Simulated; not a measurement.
**Bi2SbIO4, settings compared**

Run with:

```bash
dft run input.yaml --threads 1 --pin off --max-ram 2560MiB --backend cpu --events-out ev --progress --plain --runs-dir out
```

Input:

```yaml
crystal:
  lattice:
    - [3.870743, 0.0, 0.0]
    - [0.0, 3.870743, 0.0]
    - [0.0, 0.0, 9.542655]
  atoms:
    - { symbol: Bi, position: [0.5, 0.5, 0.7428] }
    - { symbol: Bi, position: [0.5, 0.5, 0.2572] }
    - { symbol: I, position: [0.0, 0.0, 0.5] }
    - { symbol: O, position: [0.5, 0.0, 0.86] }
    - { symbol: O, position: [0.0, 0.5, 0.86] }
    - { symbol: O, position: [0.5, 0.0, 0.14] }
    - { symbol: O, position: [0.0, 0.5, 0.14] }
    - { symbol: Sb, position: [0.0, 0.0, 0.0] }
  symmetry: { tolerance: 0.0003 }
kpoints:
  mp_grid: { grid: [5, 5, 2], shift: [0, 0, 0] }
magnetization:
  spin_polarized: false
scf:
  occupations: { method: fermi_dirac, width: 0.122 }
hamiltonian:
  pseudopotentials: { kind: paw }
  xc: pbe
basis:
  ecutwfc: 420
output:
  forces: true
  stress: true
  eigenvalues: true
relax:
  max_steps: 40
  cell: {}
```

Origin of the cell: a known structure type with other elements, at an estimated volume, so it need not be a known compound.

Output of this run (shortened):

```
Pseudopotentials: kind: paw
Pseudopotential: Bi, paw, valence charge 15, recommended cutoff 420 eV (normal), Bi.paw
Pseudopotential: I, paw, valence charge 17, recommended cutoff 420 eV (normal), I.paw
Pseudopotential: O, paw, valence charge 6, recommended cutoff 420 eV (normal), O.paw
Pseudopotential: Sb, paw, valence charge 15, recommended cutoff 420 eV (normal), Sb.paw
Functional definition: PBE
  exchange = pbe_x(kappa = kappa, mu = beta*pi^2/3)
  correlation = pbe_c(beta = beta)
Crystal: 8 atoms, lattice volume = 142.974 Å³
Basis set: ecut = 420 eV, 2815 PW (Γ), exchange–correlation on 54×54×128 points (8 copies of the dense FFT grid, shifted against one another)
Bands: 52, of which v1, the nominal top of the filled ones, is band 43 counted from 1 (42 counted from 0)
Symmetry: 16 space group operations
[… 10 lines left out …]
Initial density: superposition of atomic densities (neutral atoms: chi_scale 0, normalization atom), corrected by the library's trained network
Functional: x = pbe(κ = 0.804, μ = 0.219515), c = pbe(β = 0.066725)
SCF iter   1: F=—  HF=-41058.199361 eV  Δρ=2.54e-3  dr2=2.14e-2
SCF iter   2: F=—  HF=-41058.195775 eV  Δρ=1.77e-3  dr2=2.90e-3
SCF iter   3: F=—  HF=-41058.195791 eV  Δρ=8.22e-4  dr2=1.01e-3
SCF iter   4: F=—  HF=-41058.195934 eV  Δρ=2.50e-4  dr2=2.53e-4
SCF iter   5: F=—  HF=-41058.195939 eV  Δρ=1.14e-4  dr2=5.11e-5
SCF iter   6: F=—  HF=-41058.195930 eV  Δρ=4.82e-5  dr2=6.13e-6
SCF iter   7: F=—  HF=-41058.195933 eV  Δρ=1.63e-5  dr2=6.32e-7
SCF iter   8: F=-41058.195933 eV  HF=-41058.195933 eV  Δρ=4.81e-6  dr2=5.57e-8
relax step   1: F+E_penalty+E_count = -41058.195933 eV  Δ(F+E_penalty+E_count) = +0.000e0 eV  max|allowed force component| = 7.503e-1 eV/Å  Δτ_max = 0.0000 Å  P = +9.710 GPa  Ω = 142.974 Å³ […]
relax step   2: F+E_penalty+E_count = -41058.499361 eV  Δ(F+E_penalty+E_count) = -3.034e-1 eV  max|allowed force component| = 3.456e-1 eV/Å  Δτ_max = 0.1307 Å  P = -3.526 GPa  Ω = 159.681 Å³ […]
relax step   3: F+E_penalty+E_count = -41058.610510 eV  Δ(F+E_penalty+E_count) = -1.111e-1 eV  max|allowed force component| = 7.809e-2 eV/Å  Δτ_max = 0.0534 Å  P = -0.575 GPa  Ω = 155.860 Å³ […]
relax step   4: F+E_penalty+E_count = -41058.613152 eV  Δ(F+E_penalty+E_count) = -2.642e-3 eV  max|allowed force component| = 5.468e-2 eV/Å  Δτ_max = 0.0072 Å  P = -0.592 GPa  Ω = 155.791 Å³ […]
relax step   5: F+E_penalty+E_count = -41058.617952 eV  Δ(F+E_penalty+E_count) = -4.800e-3 eV  max|allowed force component| = 1.686e-2 eV/Å  Δτ_max = 0.0084 Å  P = +0.120 GPa  Ω = 154.487 Å³ […]
relax step   6: F+E_penalty+E_count = -41058.617551 eV  Δ(F+E_penalty+E_count) = +4.010e-4 eV  max|allowed force component| = 1.158e-3 eV/Å  Δτ_max = 0.0043 Å  P = +0.006 GPa  Ω = 154.789 Å³ […]
relax step   7: F+E_penalty+E_count = -41058.656542 eV  Δ(F+E_penalty+E_count) = -3.899e-2 eV  max|allowed force component| = 8.051e-4 eV/Å  Δτ_max = 0.0000 Å  P = +0.356 GPa  Ω = 154.789 Å³  stress off target by 3.67e-1 GPa […]
relax step   8: F+E_penalty+E_count = -41058.655699 eV  Δ(F+E_penalty+E_count) = +8.426e-4 eV  max|allowed force component| = 4.104e-3 eV/Å  Δτ_max = 0.0078 Å  P = +0.035 GPa  Ω = 155.651 Å³ […]
relax step   9: F+E_penalty+E_count = -41058.657833 eV  Δ(F+E_penalty+E_count) = -2.134e-3 eV  max|allowed force component| = 3.875e-3 eV/Å  Δτ_max = 0.0000 Å  P = +0.044 GPa  Ω = 155.651 Å³  stress off target by 4.61e-2 GPa […]
SCF 9 converged in 6 iterations: F = -41058.657833 eV  dr2 = 3.13e-11
basis re-selected at this cell: Δ(F+E_penalty+E_count) = -2.134e-3 eV, ΔP = +0.008 GPa vs the last step (what re-selecting the basis moved, of the pressure what is left beyond the Pulay corre […]
SCF converged after 6 iterations
Free energy (F): -41058.657833 eV
Harris-Foulkes:  -41058.657833 eV  (|F-HF|=3.64e-11)
Internal energy: -41058.652292 eV  (E = F + TS)
E sigma→0 (E₀):  -41058.655062 eV
Entropy (-TS):   -0.005541 eV (-0.693 meV/atom)
Fermi energy:    9.730020 eV
--- Per-component energies (eV) ---
  E_band       = -701.528763
  E_kinetic    = 1693.161674
  E_local      = -8034.272420  (includes V_loc(G=0)·N_el)
  E_nonlocal   = 1589.734645
  E_hartree    = 3280.126435
  E_xc         = -864.752928
  E_vxc        = -890.019948  (∫ρ·V_xc dr)
  E_paw        = -31346.420936  (= ΣΔE_a)
  E_vpaw       = -1620.394720  (= ΣTr[D̂ρ^β])
  E_aug_tail   = 0.008890  (compensation charges beyond the density's cutoff)
  E_ewald      = -7376.237652
  E_smearing   = -0.005541  (= −TS)
  Σ components = -41058.657833   (vs F -41058.657833, Δ=0.00e0)
--- Forces (eV/Å), atoms counted from 1 ---
  atom   1  Bi     0.000000     0.000000    -0.003875
  atom   2  Bi     0.000000     0.000000     0.003875
  atom   3  I      0.000000     0.000000     0.000000
  atom   4  O      0.000000     0.000000     0.001729
  atom   5  O      0.000000     0.000000     0.001729
  atom   6  O      0.000000     0.000000    -0.001729
  atom   7  O      0.000000     0.000000    -0.001729
  atom   8  Sb     0.000000     0.000000     0.000000
  max |Σ_I F_I| component: 5.59e-17 eV/Å
--- Stress (GPa, compression-positive) ---
        0.042317       0.000000       0.000000
        0.000000       0.042317       0.000000
        0.000000       0.000000       0.046104
  P = ⅓ Tr σ = 0.0436 GPa (0.436 kbar)
--- Relaxed structure (7 steps of the walk, 7 accepted, 2 SCFs on fresh bases) ---
  F+E_penalty+E_count = -41058.657833 eV   max|allowed force component| = 3.875e-3 eV/Å   (the final SCF, on the basis selected at the relaxed cell)
  cell:  # Å, volume = 155.6507 Å³
    - [3.989994, 0.0, 0.0]
    - [0.0, 3.989994, 0.0]
    - [0.0, 0.0, 9.777024]
  atoms:
    - { symbol: Bi, position: [0.5, 0.5, 0.741844] }
    - { symbol: Bi, position: [0.5, 0.5, 0.258156] }
    - { symbol: I, position: [0.0, 0.0, 0.500000] }
    - { symbol: O, position: [0.5, 0.0, 0.852664] }
    - { symbol: O, position: [0.0, 0.5, 0.852664] }
    - { symbol: O, position: [0.5, 0.0, 0.147336] }
    - { symbol: O, position: [0.0, 0.5, 0.147336] }
    - { symbol: Sb, position: [0.0, 0.0, 0.0] }
```

The same input was run again with these changes:

1. `scf.occupations.method` fermi_dirac → cold; `scf.occupations.width` 0.122 → 0.001; `basis.ecutwfc` 420 → "300 eV"
2. `hamiltonian.pseudopotentials` { kind: paw } → { kind: nc, accuracy: standard }; `magnetization` { spin_polarized: false } → { noncollinear: true, spin_orbit: true }; typed moments: none
3. `scf.mixing.preconditioner` default → ldos; `hamiltonian.dispersion` default → d3bj
4. `scf.eigensolver.kind` default → davidson; `basis.precision` default → f64

```csv
run,end,SCF iterations,volume (Å³/atom),max force component (eV/Å),moment (μB),ΔE(σ→0) (meV/atom)
base,converged,58,19.46,0.004,–,0
1,converged,166,19.52,0.000,–,265.97
2,input refused,0,–,–,–,–
3,converged,62,18.71,0.001,–,–
4,converged,63,19.46,0.005,–,0.00
```

Energies are compared only where functional, datasets, charge and starting cell are the same.

Not properties of the system: run 1 (too coarse or loose: `basis.ecutwfc` = "300 eV").

Caveats of the base run: no spin-orbit coupling, though heavy elements are present; the relaxation held the start's symmetry, so the end may be a saddle point.

Run 1: the cutoff lies below the datasets' advice.

Time of the base run: 35 s on 1 thread of Intel(R) Xeon(R) 6975P-C (Granite Rapids) (shared host), peak memory 0.52 GiB, from the program's own first density.
